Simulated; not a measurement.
Relaxed-ion elastic tensor of ZrO2 in space group Pca2_1 (No. 29; Zr on 4a, O on 4a, O on 4a) in GPa (Voigt order), plane-wave PAW PBEsol; density 6.08 g/cm³, 11.22 Å³ per atom.

```json
[
 {"": "1", "1": "369", "2": "147", "3": "113", "4": "0.0", "5": "0.0", "6": "0.0"},
 {"": "2", "1": "147", "2": "376", "3": "126", "4": "0.0", "5": "0.0", "6": "0.0"},
 {"": "3", "1": "113", "2": "126", "3": "364", "4": "0.0", "5": "0.0", "6": "0.0"},
 {"": "4", "1": "0.0", "2": "0.0", "3": "0.0", "4": "82.3", "5": "0.0", "6": "0.0"},
 {"": "5", "1": "0.0", "2": "0.0", "3": "0.0", "4": "0.0", "5": "85.5", "6": "0.0"},
 {"": "6", "1": "0.0", "2": "0.0", "3": "0.0", "4": "0.0", "5": "0.0", "6": "122"}
]
```

Task: Is the crystal mechanically stable?

Result: Yes: the smallest eigenvalue of C is 82.3 GPa.

Task: Work out the Voigt, Reuss and Hill averages.

Result: K_V = 209, K_R = 209, K_H = 209; G_V = 106, G_R = 103, G_H = 104 GPa.

Task: Give Young's modulus, Poisson's ratio, Pugh's ratio and the universal anisotropy index.

Result: E = 9KG/(3K + G) = 268 GPa; ν = 0.29; K/G = 2.00 (ductile by the Pugh limit of 1.75); A_U = 5G_V/G_R + K_V/K_R − 6 = 0.18.

Task: Estimate the sound speeds and the Debye temperature.

Result: v_l = √((K + 4G/3)/ρ) = 7570 m/s, v_t = √(G/ρ) = 4140 m/s, mean 4620 m/s; Θ = (h/k)(3n/4πV)^(1/3) v_m = 614 K.

Task: Solve the Christoffel equation for the three sound speeds along x, y, z.

Result: Eigenvalues of C_ijkl n_j n_l equal ρv² (piezoelectric stiffening left out). In km/s, slowest first: x 3.75, 4.48, 7.80; y 3.68, 4.48, 7.87; z 3.68, 3.75, 7.74.

Task: How much does each axis shrink under pressure?

Result: Linear compressibilities β_i = Σ_j S_ij (j = 1 to 3): x 1.6, y 1.4, z 1.8 per TPa.

The cell was relaxed with PBEsol under the symmetry of its start. The run is not spin-polarised.

Potentials: the later of the program's two PAW sets.
